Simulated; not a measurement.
Task: Al$_{3}$Pt$_{2}$ (La2O3 or Ni2Al3 type, P-3m1) is relaxed with DFT-PBEsol with PAW potentials. What lattice parameters of the conventional cell result?

Result: a = 4.207 Å, c = 5.178 Å.

Task: Give the free coordinates with the occupied sites.

Result: In one choice of origin and axes:

```tsv
atom	site	symmetry	x	y	z
Al	1a	-3m.	0.0000	0.0000	0.0000
Al	2d	3m.	0.6667	0.3333	0.3535
Pt	2d	3m.	0.3333	0.6667	0.1643
```

The first step of the workflow began from a Materials Project structure, measured or hypothetical; the Crystallography Open Database copy checked does not list it. Whether it is the stable phase at ambient conditions was not checked. The PBEsol relaxation kept the symmetry of its start; of distortions, only those at the zone centre were tested. The run is not spin-polarised. Axis ratios of metals converge slowly with the k-mesh, so a and c are less sure than the volume. Spin–orbit coupling is left out wherever it is not named.

Potentials: the later of the program's two PAW sets.
